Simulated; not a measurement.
## Does relaxation matter for the field gradients of CaIn2As2?

Start: a structure deposited in the COD, taken as it stands.

Space group P6_3/mmc (No. 194); a = 4.1482, c = 17.7260 Å, γ = 120.00°.

```csv
site,Wyckoff,site symmetry,x,y,z
Ca,2a,-3m.,0.0000,0.0000,0.0000
In,4f,3m.,0.3333,0.6667,0.1720
As,4f,3m.,0.3333,0.6667,0.6036
```

One atom of each set is listed.

Method: Kohn–Sham DFT, PBE, plane waves and PAW, scalar-relativistic, 420 eV cutoff, Γ-centred 9×9×2 k-points, Fermi–Dirac smearing 0.05 eV.

The largest force at the start is 0.23 eV/Å. Relaxing the ions at fixed cell moves them by 0.040 Å at most (atom 9, As) and 0.027 Å rms. End positions:

Ca (0.0000, 0.0000, 0.0000)
In (0.3333, 0.6667, 0.1713)
As (0.3333, 0.6667, 0.6013)

| site | moved (Å) | first shell before | first shell after | V_zz before (10²¹ V/m²) | η before |
| --- | --- | --- | --- | --- | --- |
| Ca | 0.000 | 6 As at 3.02 Å | 6 As at 2.99 Å | 0.40 | 0.00 |
| In | 0.011 | 3 As at 2.68 Å; also 1 In at 2.77 Å | 3 As at 2.70 Å; also 1 In at 2.79 Å | -9.35 | 0.00 |
| As | 0.040 | 3 In at 2.68 Å, 3 Ca at 3.02 Å | 3 In at 2.70 Å, 3 Ca at 2.99 Å | -4.86 | 0.00 |

(1) How do the gradients change?

Answers

(1) 

```json
{"site": "Ca", "V_zz after": "0.47", "η after": "0.00", "change of V_zz": "+0.07"}
{"site": "In", "V_zz after": "-9.18", "η after": "0.00", "change of V_zz": "+0.17"}
{"site": "As", "V_zz after": "-4.42", "η after": "0.00", "change of V_zz": "+0.44"}
```

The largest change of V_zz is on As, from -4.86 to -4.42. In per cent, |V_zz| changes by -2 on In, -9 on As (all sites that start above 2).

The run finds no gap above 0.1 eV (a metal, or nearly one), so the gradients can move by 10 % or more with the k-mesh. Without spin–orbit coupling (the program notes it for In) the gradients can shift by some per cent, and by up to a factor of two, as the program warns.

Run times: of two timed runs behind this (inputs of 10 atoms), the shorter took 44 s of wall time and the longer 2.2 min, on one thread of Arm Neoverse V1. Launch command: `dft run input.yaml --threads 1 --pin off --max-ram 3072MiB --backend cpu --events-out ev --progress --plain --runs-dir out`. The hosts were shared, and the program was a development build.
